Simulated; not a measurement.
## How the vibrations of TiOs change with volume

The calculation used DFT PBEsol, scalar-relativistic, plane waves, PAW. Settings: 420 eV plane-wave cutoff, Γ-centred 14×14×14 mesh, Fermi-Dirac smearing of 0.15 eV. No spin polarisation. Phonons by linear response, acoustic sum rule imposed.

The cell, relaxed at this level:
```
CELL_PARAMETERS angstrom
3.06186 0.00000 0.00000
0.00000 3.06186 0.00000
0.00000 0.00000 3.06186
ATOMIC_POSITIONS crystal
Ti 0.50000 0.50000 0.50000
Os 0.00000 0.00000 0.00000
```

In a metal, frequencies depend on the k mesh and the smearing, soft modes most. Spin–orbit coupling is left out, which can shift energies with elements as heavy as these.


Q: Give the optical frequencies at Γ (cm⁻¹) at the three volumes and the mode Grüneisen parameters.

A:
```tsv
0.98 V	V	1.02 V	γ	degeneracy
245	233	222	2.40	3
```

Q: What pressures hold the two strained cells, and what bulk modulus follows?

A: 5.62 GPa at 0.98 V and -5.05 GPa at 1.02 V, so B = −dP/d ln V ≈ 267 GPa.

Time and hardware: 6 of the runs behind this took 2.1 to 22 s of wall time each (median 14 s), on one thread of Intel Xeon 6975P-C (Granite Rapids). The hosts were shared, and the program was a development build.
